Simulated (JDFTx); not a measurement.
An input for a modified build of JDFTx (Li(111), linear PCM (GLSSA13), water, 1 M NaCl; bohr, hartree) and the course of its log:

```
lattice \
  5.7908018465 2.8954009327 0.0000000000 \
  0.0000000000 5.0149815134 0.0000000000 \
  0.0000000000 0.0000000000 53.8571945518
coords-type Lattice
ion Li 0.6666666667 0.6666666667 -0.2168867001 0
ion Li 0.3333333333 0.3333333333 -0.1316863040 0
ion Li 0.0000000000 0.0000000000 -0.0438954350 0
ion Li 0.6666666667 0.6666666667 0.0438954350 0
ion Li 0.3333333333 0.3333333333 0.1316863040 0
ion Li 0.0000000000 0.0000000000 0.2168867001 0
ion-species pseudo/li_pbe_v1.4.upf
elec-cutoff 20 100
elec-ex-corr gga-PBE
coulomb-interaction Slab 001
coulomb-truncation-embed 0 0 0
kpoint-folding 8 8 1
elec-smearing Fermi 0.01
elec-n-bands 19
electronic-scf nIterations 100 energyDiffThreshold 1e-08
fluid LinearPCM
pcm-variant GLSSA13
fluid-solvent H2O
fluid-cation Na+ 1
fluid-anion Cl- 1
fluid-minimize nIterations 400 knormThreshold 1e-11
wavefunction read vac.wfns
elec-initial-eigenvals vac.eigenvals
dump-name f0.$VAR
dump End State Ecomponents EigStats BandEigs Forces ElecDensity IonicPositions Fillings Kpoints Dtot FluidDebug BoundCharge FluidDensity
```

```
[one cycle in 5 is shown, and the last three; fluid-solver lines are left out]
	FillingsUpdate:  mu: -0.102989516  nElectrons: 18.000000
SCF: Cycle:  0   F: -43.412078843545395   dF: -1.014e-04   |Residual|: 2.997e-03   |deigs|: 5.796e-04
	FillingsUpdate:  mu: -0.087603199  nElectrons: 18.000000
SCF: Cycle:  5   F: -43.413967927314012   dF: -2.827e-03   |Residual|: 2.826e-03   |deigs|: 2.027e-02
	FillingsUpdate:  mu: -0.057974129  nElectrons: 18.000000
SCF: Cycle: 10   F: -43.417331232662775   dF: +5.793e-04   |Residual|: 4.699e-03   |deigs|: 1.157e-02
	FillingsUpdate:  mu: -0.099009665  nElectrons: 18.000000
SCF: Cycle: 15   F: -43.412256856129233   dF: -6.363e-05   |Residual|: 3.849e-03   |deigs|: 4.020e-02
	FillingsUpdate:  mu: -0.069037150  nElectrons: 18.000000
SCF: Cycle: 20   F: -43.417047085244782   dF: -3.732e-04   |Residual|: 2.839e-03   |deigs|: 5.269e-03
	FillingsUpdate:  mu: -0.053627545  nElectrons: 18.000000
SCF: Cycle: 25   F: -43.410305397787326   dF: +2.595e-03   |Residual|: 7.539e-03   |deigs|: 1.657e-03
	FillingsUpdate:  mu: -0.030877018  nElectrons: 18.000000
SCF: Cycle: 30   F: -43.310409720406639   dF: +4.666e-02   |Residual|: 2.260e-02   |deigs|: 5.720e-03
	FillingsUpdate:  mu: -0.086384256  nElectrons: 18.000000
SCF: Cycle: 35   F: -43.412936606414050   dF: +2.605e-03   |Residual|: 6.015e-03   |deigs|: 6.077e-03
	FillingsUpdate:  mu: -0.088137448  nElectrons: 18.000000
SCF: Cycle: 40   F: -43.411598890818063   dF: -2.744e-04   |Residual|: 7.398e-03   |deigs|: 2.341e-03
	FillingsUpdate:  mu: -0.032712006  nElectrons: 18.000000
SCF: Cycle: 45   F: -43.347348658291359   dF: -2.956e-02   |Residual|: 1.858e-02   |deigs|: 2.203e-03
	FillingsUpdate:  mu: -0.028584783  nElectrons: 18.000000
SCF: Cycle: 50   F: -43.295484469935424   dF: +4.120e-02   |Residual|: 2.376e-02   |deigs|: 3.449e-03
	FillingsUpdate:  mu: -0.110644554  nElectrons: 18.000000
SCF: Cycle: 55   F: -43.410873055421440   dF: -1.471e-04   |Residual|: 5.916e-03   |deigs|: 3.635e-03
	FillingsUpdate:  mu: -0.052506976  nElectrons: 18.000000
SCF: Cycle: 60   F: -43.413066966607921   dF: +7.753e-04   |Residual|: 6.758e-03   |deigs|: 3.181e-02
	FillingsUpdate:  mu: -0.030853646  nElectrons: 18.000000
SCF: Cycle: 65   F: -43.281780555508782   dF: +3.889e-02   |Residual|: 2.516e-02   |deigs|: 2.854e-03
	FillingsUpdate:  mu: -0.044368367  nElectrons: 18.000000
SCF: Cycle: 70   F: -43.413081111281528   dF: -2.460e-02   |Residual|: 7.429e-03   |deigs|: 3.916e-03
	FillingsUpdate:  mu: -0.034513737  nElectrons: 18.000000
SCF: Cycle: 75   F: -43.396888013953188   dF: -1.367e-02   |Residual|: 1.231e-02   |deigs|: 2.756e-03
	FillingsUpdate:  mu: -0.040281117  nElectrons: 18.000000
SCF: Cycle: 80   F: -43.418439978492330   dF: -8.655e-04   |Residual|: 6.518e-03   |deigs|: 3.183e-03
	FillingsUpdate:  mu: -0.044416576  nElectrons: 18.000000
SCF: Cycle: 85   F: -43.415470663993148   dF: -7.655e-05   |Residual|: 6.195e-03   |deigs|: 3.480e-04
	FillingsUpdate:  mu: -0.047974383  nElectrons: 18.000000
SCF: Cycle: 90   F: -43.416830827295080   dF: +5.886e-04   |Residual|: 5.798e-03   |deigs|: 3.637e-03
	FillingsUpdate:  mu: -0.041310469  nElectrons: 18.000000
SCF: Cycle: 95   F: -43.400962604485997   dF: +9.649e-03   |Residual|: 1.117e-02   |deigs|: 3.841e-03
	FillingsUpdate:  mu: -0.044691494  nElectrons: 18.000000
SCF: Cycle: 97   F: -43.414146337309475   dF: -5.291e-03   |Residual|: 6.805e-03   |deigs|: 2.757e-03
	FillingsUpdate:  mu: -0.048288139  nElectrons: 18.000000
SCF: Cycle: 98   F: -43.418030152048047   dF: -3.884e-03   |Residual|: 5.081e-03   |deigs|: 3.895e-03
	FillingsUpdate:  mu: -0.046028469  nElectrons: 18.000000
SCF: Cycle: 99   F: -43.419683787196973   dF: -1.654e-03   |Residual|: 6.120e-03   |deigs|: 3.700e-03
SCF: None of the convergence criteria satisfied after 100 iterations.
IonicMinimize: Iter:   0  F: -43.419683787196973  |grad|_K:  0.000e+00
IonicMinimize: Converged (|grad|_K<1.000000e-04).
```

This run gave no converged result. The electronic loop ended without meeting its threshold, so the last energy, levels and forces aren't results.
